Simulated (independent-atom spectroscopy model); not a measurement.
## X-ray reflectivity of Si₃N₄ / Al₂O₃ / Pt / La / GaAs

Calculated: specular X-ray reflectivity by Parratt recursion with Névot-Croce roughness and Henke factors; no beam divergence or background; θ is the grazing angle of incidence, not 2θ. Photon energy 8047.8 eV; layers from the top.

```
layer  density (g/cm³)  thickness (nm)  roughness of its top (nm)
Si₃N₄             2.87            2.25                       0.51
Al₂O₃             3.93            17.7                       0.69
   Pt            18.46            26.9                        0.7
   La             5.57            11.5                       0.85
 GaAs             5.32       substrate                        0.6
```

(θ (°), log₁₀ R): (0.070, 0.00), (0.090, 0.00), (0.110, 0.00), (0.130, -0.01), (0.150, -0.01), (0.170, -0.01), (0.190, -0.01), (0.210, -0.01), (0.230, -0.02), (0.250, -0.02), (0.270, -0.03), (0.290, -0.04), (0.310, -0.07), (0.330, -0.16), (0.350, -0.20), (0.370, -0.13), (0.390, -0.10), (0.410, -0.11), (0.430, -0.14), (0.450, -0.18), (0.470, -0.24), (0.490, -0.27), (0.510, -0.29), (0.530, -0.35), (0.550, -0.50), (0.570, -0.71), (0.590, -0.85), (0.610, -1.15), (0.630, -1.54), (0.650, -1.52), (0.670, -1.38), (0.690, -1.40), (0.710, -1.61), (0.730, -1.86), (0.750, -1.79), (0.770, -1.69), (0.790, -1.77), (0.810, -2.04), (0.830, -2.46), (0.850, -2.88), (0.870, -2.61), (0.890, -2.23), (0.910, -2.08), (0.930, -2.14), (0.950, -2.43), (0.970, -2.89), (0.990, -2.99), (1.010, -2.79), (1.030, -2.71), (1.050, -2.71)

The reflectivity stays below one half from 0.53° on. Away from its ends the grid shows 5 minima deeper than 0.02 in log₁₀ R, and log₁₀ R is -2.7 at 1.05°. Above the critical angle this step would barely resolve the fastest fringes.
